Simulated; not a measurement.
**Nb₃Sn: Nb-93 nuclear quadrupole resonance**

Cell: a COD entry, ions relaxed with PBE at fixed cell.

```cif
data_Nb3Sn
_symmetry_space_group_name_H-M 'Pm-3n'
_symmetry_Int_Tables_number 223
_cell_length_a 5.2821
_cell_length_b 5.2821
_cell_length_c 5.2821
_cell_angle_alpha 90.000
_cell_angle_beta 90.000
_cell_angle_gamma 90.000
loop_
_atom_site_label
_atom_site_type_symbol
_atom_site_symmetry_multiplicity
_atom_site_Wyckoff_symbol
_atom_site_fract_x
_atom_site_fract_y
_atom_site_fract_z
Nb Nb 6 c 0.2500 0.0000 0.5000
Sn Sn 2 a 0.0000 0.0000 0.0000
```

One atom of each set is listed.

All values are calculated (DFT, r2SCAN, plane waves and PAW, scalar-relativistic, 500 eV cutoff, Γ-centred 6×6×6 k-points, Fermi–Dirac smearing 0.05 eV), not measured.

Nb-93: I = 9/2, Q = -320.0 mb (year-2017 value). Static lattice, zero field.

Task: At which frequencies do the Nb-93 NQR lines lie?

Result: For I = 9/2 and η = 0 the lines are |C_Q|/24 times 1, 2, 3 and 4; η shifts the lowest up most.

| site | atoms | V_zz (10²¹ V/m²) | C_Q (MHz) | η | line frequencies (MHz) |
| --- | --- | --- | --- | --- | --- |
| Nb | 6 | 6.09 | -47.1 | 0.00 | 1.96, 3.93, 5.89, 7.86 |

An axis of threefold or higher order runs through Nb, so V_zz lies along it and η is zero.

With no gap above 0.1 eV, as in a metal, the gradients can converge slowly in k. Without spin–orbit coupling (the program notes it for Nb and Sn) the gradients can shift by some per cent, and by up to a factor of two, as the program warns.

The run took 33 s of wall time (33 s of CPU time) and 0.76 GiB at its peak, on 1 thread of Arm Neoverse V2 (aarch64; 28 cores open to the job, memory cap 3.0 GiB, no GPU), a shared host with a load of 1.0 a core.
